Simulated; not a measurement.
# Relaxation of LiY

The calculation used DFT PBE, scalar-relativistic, plane waves, PAW. (420 eV cutoff, 12×12×12 k-mesh, Gaussian smearing of 0.10 eV, no spin polarisation)

What was changed in YTl: Tl → Li on all its sites, cell and atoms relaxed.

Input:

```yaml
crystal:
  lattice:
    - [3.6676606908, 0.0, 0.0]
    - [0.0, 3.6676606908, 0.0]
    - [0.0, 0.0, 3.6676606908]
  atoms:
    - { symbol: "Y", position: [0.5, 0.5, 0.5] }
    - { symbol: Li, position: [0.0, 0.0, 0.0] }
basis:
  ecutwfc: 420
kpoints:
  mp_grid: { grid: [12, 12, 12] }
hamiltonian:
  xc: pbe
scf:
  occupations: { method: gaussian, width: 0.1 }
output:
  forces: true
  stress: true
  eigenvalues: true
relax:
  adjacent_minimum: "off"
  f_tol: 0.01
  max_steps: 60
  cell: { stress_tol: 0.1 }
```

F is the free energy. Steps run on the plane waves of an earlier cell, but the last one, and at times one on the way, on a freshly chosen basis, so a repeated geometry can differ a little in energy.

Steps:

| step | F − F(1) (eV) | largest force component (eV/Å) | V (Å³/atom) | P (GPa) |
| --- | --- | --- | --- | --- |
| 1 | 0.0000 | 0.000 | 24.668 | 1.52 |
| 2 | -0.0099 | 0.000 | 26.073 | -0.31 |
| 3 | -0.0104 | 0.000 | 25.821 | -0.02 |
| 4 | -0.0104 | 0.000 | 25.821 | -0.02 |

Relaxed structure:

```
CELL_PARAMETERS angstrom
3.72394 0.00000 0.00000
0.00000 3.72394 0.00000
0.00000 0.00000 3.72394
ATOMIC_POSITIONS crystal
Y 0.50000 0.50000 0.50000
Li 0.00000 0.00000 0.00000
```

The structure is cubic, space group Pm-3m (No. 221). Conventional cell: a = 3.724 Å, b = 3.724 Å, c = 3.724 Å, α = 90.00°, β = 90.00°, γ = 90.00°. Around Y (site symmetry m-3m) lie 8 Li at 3.23 Å. Around Li (site symmetry m-3m) lie 8 Y at 3.23 Å.

The run converged. The run took of the order of 20 core-seconds.